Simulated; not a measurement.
# GeBi: course of a relaxation

Computed with DFT PBE, scalar-relativistic, plane waves, PAW. Settings: 420 eV cutoff, 15×15×8 k-mesh, Gaussian smearing of 0.10 eV, no spin polarisation.

What was changed in BiPb: Pb → Ge on all its sites, cell and atoms relaxed.

Spin–orbit coupling is left out, which can shift energies with elements as heavy as these.

Command:

```bash
dft run input.yaml --threads 1 --pin off --max-ram 1331MiB --backend cpu --events-out ev --progress --plain --runs-dir out
```

Input:

```yaml
crystal:
  lattice:
    - [3.3029090785, 0.0, 0.0]
    - [-1.6514545392, 2.8604031684, 0.0]
    - [0.0, 0.0, 5.6043756326]
  atoms:
    - { symbol: Bi, position: [0.0, 0.0, 0.5] }
    - { symbol: Ge, position: [0.6666666667, 0.3333333333, 0.0] }
basis:
  ecutwfc: 420
kpoints:
  mp_grid: { grid: [15, 15, 8] }
hamiltonian:
  xc: pbe
scf:
  occupations: { method: gaussian, width: 0.1 }
output:
  forces: true
  stress: true
  eigenvalues: true
relax:
  adjacent_minimum: "off"
  f_tol: 0.01
  max_steps: 60
  cell: { stress_tol: 0.1 }
```

F is the free energy. Steps run on the plane waves of an earlier cell, but the last one, and at times one on the way, on a freshly chosen basis, so a repeated geometry can differ a little in energy.

At step 4 the energy rises: a step can overshoot before the optimiser corrects it.

Steps:

| step | F − F(1) (eV) | largest force component (eV/Å) | V (Å³/atom) | P (GPa) |
| --- | --- | --- | --- | --- |
| 1 | 0.0000 | 0.000 | 26.474 | 0.19 |
| 2 | -0.0123 | 0.000 | 26.581 | -0.20 |
| 3 | -0.0382 | 0.000 | 25.843 | 0.78 |
| 4 | -0.0170 | 0.000 | 25.929 | 0.91 |
| 5 | -0.0395 | 0.000 | 26.477 | -0.56 |
| 6 | -0.0413 | 0.000 | 26.212 | -0.04 |
| 7 | -0.0416 | 0.000 | 26.176 | 0.03 |
| 8 | -0.0416 | 0.000 | 26.176 | 0.03 |

Relaxed structure:

```yaml
crystal:
  lattice:
    - [3.41099, 0.00000, 0.00000]
    - [-1.70549, 2.95400, 0.00000]
    - [0.00000, 0.00000, 5.19564]
  atoms:
    - { symbol: Bi, position: [0.00000, 0.00000, 0.50000] }
    - { symbol: Ge, position: [0.66667, 0.33333, 0.00000] }
```

The structure is hexagonal, space group P-6m2 (No. 187). Conventional cell: a = 3.411 Å, b = 3.411 Å, c = 5.196 Å, α = 90.00°, β = 90.00°, γ = 120.00°. Bi (site symmetry -6m2) is surrounded by 6 Ge at 3.26 Å and 6 Bi at 3.41 Å. Ge (site symmetry -6m2) is surrounded by 6 Bi at 3.26 Å and 6 Ge at 3.41 Å.

The run converged. The run took roughly 70 core-seconds.